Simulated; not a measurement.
A run. Input:

Input:
```yaml
crystal:
  lattice:
    - [3.130214597, 0.0, 0.0]
    - [-1.5651072985, 2.7108453603, 0.0]
    - [0.0, 0.0, 5.0179947273]
  atoms:
    - { symbol: Al, position: [0.6666666667, 0.3333333333, 0.4992336089] }
    - { symbol: Al, position: [0.3333333333, 0.6666666667, 0.9992336089] }
    - { symbol: N, position: [0.6666666667, 0.3333333333, 0.8807663911] }
    - { symbol: N, position: [0.3333333333, 0.6666666667, 0.3807663911] }
kpoints:
  mp_grid: { grid: [10, 10, 6] }
basis: { xc_grid: 2 }
hamiltonian:
  xc: pbe
  pseudopotentials: { kind: paw }
scf:
  occupations: { method: gaussian, width: 0.01 }
relax:
  f_tol: 0.01
  max_steps: 60
  cell: { stress_tol: 0.03 }
output: { eigenvalues: true }
```

Output (shortened):

```
Pseudopotential: Al, paw, valence charge 3
Pseudopotential: N, paw, valence charge 5
Functional definition: PBE
Crystal: 4 atoms, lattice volume = 42.580 Å³
Basis set: ecut = 420 eV, 833 PW (Γ), exchange–correlation on 48×48×72 points (8 copies of the dense FFT grid, shifted against one another)
Bands: 12, of which v1, the nominal top of the filled ones, is band 8 counted from 1 (7 counted from 0)
Symmetry: 12 space group operations
Space group: P63mc (ITA 186), of the structure as read, at distance tolerance 3.5e-5 Å
k-points: 56 of 600 (time reversal used)
SCF iter   1: F=—  HF=-1848.507821 eV  |F-HF|=—  |Δ(HF+E_count)|=         —  Δρ=8.17e-4  dr2=1.35e-4  ethr=1.77e-3  ⟨swp⟩=6.3  Hψ=4597  notcnv=0
preconditioner: auto → none
SCF iter   2: F=—  HF=-1848.508122 eV  |F-HF|=—  |Δ(HF+E_count)|=   3.01e-4  Δρ=3.93e-4  dr2=1.96e-5  ethr=8.41e-7  ⟨swp⟩=2.3  Hψ=1747  notcnv=0
SCF iter   3: F=—  HF=-1848.507964 eV  |F-HF|=—  |Δ(HF+E_count)|=   1.58e-4  Δρ=7.23e-5  dr2=9.92e-7  ethr=1.22e-7  ⟨swp⟩=2.1  Hψ=1141  notcnv=0
iter 4 did not close the SCF: its close was put off for the readings that it lacked (scf_convergence_deferred on its scf_iter line)
SCF iter   4: F=-1848.507967 eV  HF=-1848.507967 eV  |F-HF|=1.25e-8  |Δ(HF+E_count)|=   2.61e-6  Δρ=9.53e-6  dr2=1.68e-8  ethr=6.20e-9  ⟨swp⟩=2.0  Hψ=1115  notcnv=0
iter 5 did not close the SCF: its close was put off for the readings that it lacked (scf_convergence_deferred on its scf_iter line)
SCF iter   5: F=-1848.507967 eV  HF=-1848.507967 eV  |F-HF|=5.18e-10  |Δ(HF+E_count)|=   1.48e-8  Δρ=2.10e-6  dr2=8.52e-10  ethr=1.05e-10  ⟨swp⟩=2.6  Hψ=1144  notcnv=0
SCF iter   6: F=-1848.507967 eV  HF=-1848.507967 eV  |F-HF|=8.87e-12  |Δ(HF+E_count)|=  2.10e-10  Δρ=2.61e-7  dr2=1.14e-11  ethr=5.33e-12  ⟨swp⟩=1.1  Hψ=1894  notcnv=0
SCF 1 converged in 6 iterations: F = -1848.507967 eV  dr2 = 1.14e-11
relax step   1: F+E_penalty+E_count = -1848.50796654 eV  Δ(F+E_penalty+E_count) = +0.000e0 eV  max|allowed force component| = 4.697e-4 eV/Å  Δτ_max = 0.0000 Å  P = +0.006 GPa  Ω = 42.580 Å³  (6 SCF iters, dr2 threshold 1.00e-7 eV, accepted)
Crystal: 4 atoms, lattice volume = 42.580 Å³
iter 1 solved again at ethr=7.20e-9 eV; its pass at ethr=3.10e-3 eV (dr2=1.15e-6 eV) is discarded
SCF iter   1: F=—  HF=-1848.508205 eV  |F-HF|=—  |Δ(HF+E_count)|=         —  Δρ=5.82e-6  dr2=4.02e-9  ethr=7.20e-9  ⟨swp⟩=3.1  Hψ=6595  notcnv=0
preconditioner: auto → none
SCF iter   2: F=—  HF=-1848.507967 eV  |F-HF|=—  |Δ(HF+E_count)|=   2.38e-4  Δρ=2.98e-6  dr2=1.21e-9  ethr=2.51e-11  ⟨swp⟩=3.4  Hψ=1482  notcnv=0
SCF iter   3: F=—  HF=-1848.507967 eV  |F-HF|=—  |Δ(HF+E_count)|=  4.76e-10  Δρ=1.97e-6  dr2=4.74e-10  ethr=7.57e-12  ⟨swp⟩=1.0  Hψ=672  notcnv=0
SCF iter   4: F=—  HF=-1848.507967 eV  |F-HF|=—  |Δ(HF+E_count)|=  2.76e-10  Δρ=1.24e-6  dr2=1.76e-10  ethr=2.96e-12  ⟨swp⟩=1.0  Hψ=672  notcnv=0
SCF iter   5: F=—  HF=-1848.507967 eV  |F-HF|=—  |Δ(HF+E_count)|=  1.78e-10  Δρ=4.32e-7  dr2=2.12e-11  ethr=1.10e-12  ⟨swp⟩=1.6  Hψ=804  notcnv=0
SCF iter   6: F=-1848.507967 eV  HF=-1848.507967 eV  |F-HF|=4.09e-12  |Δ(HF+E_count)|=  2.09e-11  Δρ=1.95e-7  dr2=4.44e-12  ethr=1.00e-12  ⟨swp⟩=4.0  Hψ=2240  notcnv=0
SCF 2 converged in 6 iterations: F = -1848.507967 eV  dr2 = 4.44e-12
relax step   2: F+E_penalty+E_count = -1848.50796654 eV  Δ(F+E_penalty+E_count) = -6.821e-13 eV  max|allowed force component| = 4.698e-4 eV/Å  Δτ_max = 0.0000 Å  P = +0.006 GPa  Ω = 42.580 Å³  stress off target by 1.06e-2 GPa  SCF on the basis re-selected at …
basis re-selected at this cell: Δ(F+E_penalty+E_count) = -6.821e-13 eV, ΔP = +0.000 GPa vs the last step
the relaxation is at rest under the 12 symmetry operations that the run kept from its start: a minimum is not shown …
SCF converged after 6 iterations
Free energy (F): -1848.507967 eV
Harris-Foulkes:  -1848.507967 eV  (|F-HF|=4.09e-12)
Internal energy: -1848.507967 eV  (E = F + TS)
E sigma→0 (E₀):  -1848.507967 eV
Fermi energy:    8.960301 eV
--- Per-component energies (eV) ---
  E_band       = 27.854765
  E_kinetic    = 317.320439
  E_local      = -451.605899  (includes V_loc(G=0)·N_el)
  E_nonlocal   = 110.505501
  E_hartree    = 156.641158
  E_xc         = -203.249945
  E_vxc        = -215.379861  (∫ρ·V_xc dr)
  E_paw        = -1190.067256  (= ΣΔE_a)
  E_vpaw       = -46.267936  (= ΣTr[D̂ρ^β])
  E_aug_tail   = 0.000195  (compensation charges beyond the density's cutoff)
  E_ewald      = -588.052159
  E_smearing   =  0.000000  (= −TS)
  E_closure    = 0.000000  (closes the sum)
  Σ components = -1848.507967   (vs F -1848.507967, Δ=0.00e0)
  [band-id]    e_kinetic+e_local+e_nonlocal+2·e_hartree+e_vxc+e_vpaw+e_augmentation_tail = 27.854753   (vs E_band 27.854765, Δ=-1.20e-5)
--- Forces (eV/Å), atoms counted from 1 ---
  atom   1  Al     0.00000000     0.00000000    -0.00047529
  atom   2  Al     0.00000000     0.00000000    -0.00047529
  atom   3  N      0.00000000     0.00000000     0.00046437
  atom   4  N      0.00000000     0.00000000     0.00046437
  max |Σ_I F_I| component: 2.18e-5 eV/Å
--- Stress (GPa, compression-positive) ---
        0.003881       0.000000       0.000000
        0.000000       0.003881       0.000000
        0.000000       0.000000       0.010644
  P = ⅓ Tr σ = 0.0061 GPa (0.061 kbar)
--- Band table (eV; the first three rows and the last of 56) ---
  k-point 0: bands = ["-8.1119", "-6.0340", "1.0473", "6.1012", "6.1012", "6.7406", "6.7406", "6.9433", "10.9773", "13.4568", "17.3964", "17.9790"]
  k-point 1: bands = ["-8.0082", "-6.2328", "1.4072", "6.1415", "6.1415", "6.3402", "6.6957", "6.6957", "11.4788", "13.5215", "17.2234", "17.9492"]
  k-point 2: bands = ["-7.7082", "-6.7079", "2.3554", "5.0612", "6.2542", "6.2542", "6.5740", "6.5740", "12.4380", "13.5765", "16.9488", "17.9335"]
  k-point 55: bands = ["-5.6762", "-5.6762", "2.0910", "2.0910", "3.3703", "3.3703", "6.1297", "6.1297", "13.9432", "13.9432", "15.0785", "15.0785"]
--- Relaxed structure (1 steps of the walk, 1 accepted, 1 SCFs on fresh bases) ---
  F+E_penalty+E_count = -1848.50796654 eV   max|allowed force component| = 4.698e-4 eV/Å   (the final SCF, on the basis selected at the relaxed cell)
  cell:  # Å, volume = 42.5803 Å³
    - [3.130214597000653, 0.0, 0.0]
    - [-1.5651072985003265, 2.7108453602994347, 0.0]
    - [0.0, 0.0, 5.0179947273]
  atoms:
    - { symbol: Al, position: [0.6666666666666666, 0.3333333333333333, 0.49923360890000007] }
    - { symbol: Al, position: [0.3333333333333333, 0.6666666666666666, 0.9992336089000001] }
    - { symbol: N, position: [0.6666666666666666, 0.3333333333333333, 0.8807663911] }
    - { symbol: N, position: [0.3333333333333333, 0.6666666666666666, 0.38076639110000005] }
```

Cost: around 7 core-seconds (rough) on shared cores.

Space group P6_3mc (wurtzite). Symmetry was held in the PBE relaxation.

Potentials: the later of the program's two PAW sets.

The program is a plane-wave DFT code.
